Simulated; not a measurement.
# Computed scan of one atom of the cell: As (A7 type, space group R-3m)

Starting cell, As (A7 type, space group R-3m):

```
As
1.0
    1.89202     1.09236     3.36884
   -1.89202     1.09236     3.36884
    0.00000    -2.18472     3.36884
As
2
Direct
  0.23031   0.23031   0.23031
  0.76969   0.76969   0.76969
```

In this cell atom 2 (As, nearest neighbour As at 2.535 Å; its periodic images, 3.78 Å or more away, move with it) is moved by s along Cartesian [110], unit vector (0.707, 0.707, 0.000); all other atoms and the cell stay fixed.

Level of theory: PBE-D3(BJ) (plane waves to 420 eV, PAW, scalar-relativistic). k mesh 9×9×9 (Γ-centred), Fermi-Dirac smearing 0.05 eV. The energy includes the smearing's −TS. Compression counts positive. With partly filled bands, energies and forces of such displacements shift with the k mesh and the smearing. F∥ is the force on the atom along that direction. F⊥ is the part of the force across the line. As was relaxed with its symmetry unable to fall. The PAW data are the program's earlier set. ΔE is measured from the undisplaced structure.

```tsv
s (Å)	ΔE (meV/cell)	F∥ (eV/Å)	|F⊥| (eV/Å)	P (GPa)
-0.250	139	1.206	0.647	2.0
-0.200	86	0.911	0.418	1.2
-0.150	47	0.656	0.232	0.7
-0.100	20	0.421	0.096	0.3
-0.050	5	0.200	0.014	0.1
0.000	0	0.000	0.017	0.0
0.050	5	-0.179	0.015	0.1
0.100	18	-0.342	0.094	0.2
0.150	39	-0.492	0.219	0.6
0.200	67	-0.643	0.386	1.0
0.250	104	-0.836	0.580	1.6
```

Summary:

- Energy at s = 0.250 Å = 104 meV/cell
- Force along the line at s = -0.250 Å = 1.21 eV/Å
- Symmetry of the curve = not even: the negative side lies higher at ±0.250 Å
- Shape of the curve = a single well with its minimum at or next to zero displacement
- Force constant k = d²E/ds² at s = 0 (finite differences) = 3.79 eV/Å²
- Harmonic estimate at the end of the scan = ½ks² = 118 meV/cell against the computed 104 meV/cell, so the well is softer than harmonic there

(For displaced atoms, the force is minus the slope of the energy, and its curvature is a force constant, which sets phonon frequencies.)
